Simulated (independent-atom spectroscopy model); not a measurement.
# X-ray reflectivity of Hf / GaAs

Simulated: specular X-ray reflectivity by Parratt recursion with Névot-Croce roughness and Henke factors; no beam divergence or background; θ is the grazing angle of incidence, not 2θ. Photon energy 8047.8 eV; layers from the top.

```tsv
layer	density (g/cm³)	thickness (nm)	roughness of its top (nm)
Hf	12.08	4.47	0.7
GaAs	5.32	substrate	0.4
```

```
θ (°)  log₁₀ R
  0.1    -0.02
 0.15    -0.03
  0.2    -0.04
 0.25    -0.06
  0.3    -0.10
 0.35    -0.37
  0.4    -0.55
 0.45    -0.72
  0.5    -0.88
 0.55    -1.05
  0.6    -1.23
 0.65    -1.42
  0.7    -1.62
 0.75    -1.84
  0.8    -2.07
 0.85    -2.33
  0.9    -2.63
 0.95    -2.99
    1    -3.42
 1.05    -3.96
  1.1    -4.29
 1.15    -4.04
  1.2    -3.79
 1.25    -3.64
  1.3    -3.56
 1.35    -3.54
  1.4    -3.55
 1.45    -3.59
  1.5    -3.66
 1.55    -3.75
  1.6    -3.86
 1.65    -4.00
  1.7    -4.16
 1.75    -4.34
  1.8    -4.56
 1.85    -4.82
  1.9    -5.11
 1.95    -5.42
    2    -5.66
 2.05    -5.69
  2.1    -5.58
 2.15    -5.47
  2.2    -5.39
 2.25    -5.35
  2.3    -5.33
 2.35    -5.35
  2.4    -5.39
 2.45    -5.44
  2.5    -5.52
 2.55    -5.60
```

The reflectivity stays below one half from 0.35° on. Away from its ends the grid shows 2 minima deeper than 0.02 in log₁₀ R, and log₁₀ R is -5.6 at 2.55°.
